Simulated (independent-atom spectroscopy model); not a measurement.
**X-ray reflectivity of Al₂O₃ / Si**

Calculated: specular X-ray reflectivity by Parratt recursion with Névot-Croce roughness and Henke factors; no beam divergence or background; θ is the grazing angle of incidence, not 2θ. Photon energy 8047.8 eV; layers from the top.

```
layer  density (g/cm³)  thickness (nm)  roughness of its top (nm)
Al₂O₃             3.39            5.71                       0.76
   Si             2.33       substrate                       0.55
```

(θ (°), log₁₀ R): (0.100, -0.01), (0.150, -0.01), (0.200, -0.02), (0.250, -0.55), (0.300, -0.95), (0.350, -1.24), (0.400, -1.51), (0.450, -1.76), (0.500, -2.02), (0.550, -2.28), (0.600, -2.56), (0.650, -2.86), (0.700, -3.18), (0.750, -3.50), (0.800, -3.76), (0.850, -3.90), (0.900, -3.91), (0.950, -3.90), (1.000, -3.90), (1.050, -3.92), (1.100, -3.98), (1.150, -4.07), (1.200, -4.19), (1.250, -4.34), (1.300, -4.53), (1.350, -4.75), (1.400, -5.03), (1.450, -5.36), (1.500, -5.77), (1.550, -6.19), (1.600, -6.29), (1.650, -6.10), (1.700, -5.94), (1.750, -5.85), (1.800, -5.83), (1.850, -5.86), (1.900, -5.93), (1.950, -6.03), (2.000, -6.17), (2.050, -6.36), (2.100, -6.58), (2.150, -6.86), (2.200, -7.22), (2.250, -7.71), (2.300, -8.37), (2.350, -8.52), (2.400, -8.09), (2.450, -7.85), (2.500, -7.74), (2.550, -7.70), (2.600, -7.72), (2.650, -7.79), (2.700, -7.88), (2.750, -8.01), (2.800, -8.17), (2.850, -8.36), (2.900, -8.56), (2.950, -8.78), (3.000, -8.99)

The reflectivity stays below one half from 0.25° on. Away from its ends the grid shows 2 minima deeper than 0.02 in log₁₀ R, and log₁₀ R is -9.0 at 3°.
